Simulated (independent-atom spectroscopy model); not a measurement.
X-ray reflectivity of Be / Ir / SiO₂ / SrTiO₃

Simulated: specular X-ray reflectivity by Parratt recursion with Névot-Croce roughness and Henke factors; no beam divergence or background; θ is the grazing angle of incidence, not 2θ. Photon energy 8047.8 eV; layers from the top.

| layer | density (g/cm³) | thickness (nm) | roughness of its top (nm) |
| --- | --- | --- | --- |
| Be | 1.59 | 1.7 | 0.57 |
| Ir | 20.5 | 3.89 | 0.57 |
| SiO₂ | 1.98 | 2.14 | 0.66 |
| SrTiO₃ | 5.12 | substrate | 0.57 |

```
θ (°)  log₁₀ R
  0.1    -0.01
 0.15    -0.02
  0.2    -0.03
 0.25    -0.05
  0.3    -0.07
 0.35    -0.19
  0.4    -0.27
 0.45    -0.35
  0.5    -0.43
 0.55    -0.52
  0.6    -0.62
 0.65    -0.73
  0.7    -0.86
 0.75    -1.00
  0.8    -1.15
 0.85    -1.33
  0.9    -1.53
 0.95    -1.75
    1    -2.01
 1.05    -2.31
  1.1    -2.67
 1.15    -3.14
  1.2    -3.87
 1.25    -6.16
  1.3    -4.11
 1.35    -3.65
  1.4    -3.45
 1.45    -3.36
  1.5    -3.32
 1.55    -3.33
  1.6    -3.37
 1.65    -3.44
  1.7    -3.53
 1.75    -3.63
  1.8    -3.75
 1.85    -3.88
  1.9    -4.02
 1.95    -4.17
    2    -4.32
 2.05    -4.48
  2.1    -4.65
 2.15    -4.82
  2.2    -5.00
 2.25    -5.18
  2.3    -5.38
 2.35    -5.57
  2.4    -5.73
 2.45    -5.83
  2.5    -5.85
 2.55    -5.83
  2.6    -5.80
 2.65    -5.78
  2.7    -5.78
 2.75    -5.81
  2.8    -5.86
 2.85    -5.93
  2.9    -6.03
 2.95    -6.15
    3    -6.30
 3.05    -6.47
```

The reflectivity stays below one half from 0.45° on. Away from its ends the grid shows 2 minima deeper than 0.02 in log₁₀ R, and log₁₀ R is -6.5 at 3.05°.
